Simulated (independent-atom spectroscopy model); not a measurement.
**BaP₃: electron backscattering and penetration**

Material: BaP₃, density 3.789 g/cm³ (from a DFT-relaxed cell). Monte Carlo simulation with 6000 electron tracks, free-atom Dirac elastic cross sections and the Joy-Luo stopping power; no straggling, secondaries or channelling.

Input settings:

```yaml
task: "sem"
elements: ["Ba", "P"]
counts: [1, 3]
density: 3.789   # g/cm^3
beam_energy: [7, 20, 25]   # keV
tilt: 30   # deg
```

Beam tilt 30° from the normal.

| beam (keV) | backscatter coefficient | mean exit energy / beam energy | depth holding 99 % of tracks (nm) | median deposition depth (nm) | radius holding 90 % of exits (nm) |
| --- | --- | --- | --- | --- | --- |
| 7 | 0.36 | 0.71 | 440 | 130 | 260 |
| 20 | 0.38 | 0.72 | 2400 | 720 | 1400 |
| 25 | 0.37 | 0.72 | 3500 | 1000 | 2100 |

Run: 1.7 s of CPU time on 1 thread of Intel(R) Xeon(R) Processor @ 2.60GHz (shared host), peak memory 0.87 GiB.
